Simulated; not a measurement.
ZnGa$_{2}$O$_{4}$:
```xyz
14
Lattice="0.0000 4.1641 4.1641 4.1641 0.0000 4.1641 4.1641 4.1641 0.0000" Properties=species:S:1:pos:R:3 pbc="T T T"
Zn     0.0000     0.0000     0.0000
Zn     2.0820     2.0820     2.0820
Ga     3.1230     3.1230     5.2051
Ga     3.1230     5.2051     3.1230
Ga     5.2051     5.2051     5.2051
Ga     5.2051     3.1230     3.1230
O      5.1085     3.2196     5.1085
O      7.1905     7.1905     7.1905
O      3.2196     5.1085     5.1085
O      5.3017     5.3017     7.1905
O      5.1085     5.1085     3.2196
O      7.1905     5.3017     5.3017
O      3.2196     3.2196     3.2196
O      5.3017     7.1905     5.3017
```

Relaxed with r²SCAN. r²SCAN in a plane-wave PAW code gives a gap of 3.24 eV.

Q: What gap does HSE06 give on the same cell (PAW)?

A: 4.40 eV, 1.17 eV more. The hybrid was solved on a coarser mesh and at special points; its gap is the smallest among all of these.

```csv
k,v1 r²SCAN,c1 r²SCAN,v1 HSE06,c1 HSE06
Γ,-0.18,3.24,-0.21,4.40
X,-0.25,6.83,[?],[?]
L,-0.07,6.08,[?],[?]
W,-0.25,7.36,[?],[?]
K,-0.05,7.10,[?],[?]
```

Q: Top valence (v1) and lowest conduction level (c1) in eV from each method's valence maximum (which need not be a listed point): supply the withheld HSE06 values.

A: 
- W, v1 HSE06: -0.26
- W, c1 HSE06: 8.68
- L, v1 HSE06: -0.08
- L, c1 HSE06: 7.31
- X, v1 HSE06: -0.23
- X, c1 HSE06: 8.11
- K, v1 HSE06: -0.05
- K, c1 HSE06: 8.40

Cost on shared cores: the r²SCAN run (SCF on a 6×6×6 mesh, then bands and DOS) about 2.5 core-minutes (a rough figure), the HSE06 run (SCF on 4×4×4, then a few points) about 9 core-minutes (a rough figure); the tasks are unlike.

Space group Fd-3m (spinel). The r²SCAN relaxation kept the symmetry of its start; of distortions, only those at the zone centre were tested. Spin–orbit coupling is left out wherever it is not named.

Potentials: the later of the program's two PAW sets.
